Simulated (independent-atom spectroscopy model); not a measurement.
# SrTl₂P₄O₁₂: ion backscattering

Material: SrTl₂P₄O₁₂, density 4.617 g/cm³ (from a DFT-relaxed cell). Calculated for a thin film: kinematic factor at the mean atomic weight, Rutherford cross section in the laboratory frame with L'Ecuyer screening, area = atoms × cross section. Energy loss, isotope splitting and nuclear resonances are left out, resolution is ideal, and atoms about as light as the ion give no peak.

Conditions: 2 MeV ⁷Li ions, scattering angle 170°.

```csv
energy (keV),assignment,relative intensity,kinematic factor,cross section (b/sr)
309,O,3.9,0.1544,0.124
801,P,6.3,0.4005,0.598
1454,Sr,11.1,0.7272,4.18
1745,Tl,100.0,0.8726,18.9
```

Question: How do the shares of the listed intensity compare with the atomic fractions?

Answer: Tl: 82.4 % of the intensity, 10.5 % of the atoms; Sr: 9.1 % of the intensity, 5.3 % of the atoms; P: 5.2 % of the intensity, 21.1 % of the atoms; O: 3.3 % of the intensity, 63.2 % of the atoms. The Rutherford cross section grows roughly as Z².
